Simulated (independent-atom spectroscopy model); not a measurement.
k-ratios are calculated against notional pure-element standards by Monte Carlo with 8000 tracks; absorption is included, secondary fluorescence is not, and H to Be give no line.

Question: At 15 keV and take-off angle 40° a compound of density 8.902 g/cm³ gives the k-ratios Co Kα 0.213, Sn Lα 0.775. It holds only these elements. What is its simplest formula?

Answer: The composition follows by iterating the matrix correction: CoSn₂, with mass fractions Co 19.9 %, Sn 80.1 %. The matrix corrections, mass fraction over k-ratio, are Co 0.93, Sn 1.03; the escaping fractions of the generated X-rays are Co 0.94, Sn 0.90.

Run: 0.58 s of CPU time on 1 thread of Intel(R) Xeon(R) Processor @ 2.60GHz (shared host), peak memory 0.87 GiB. The time includes the standards where they had not yet been cached.
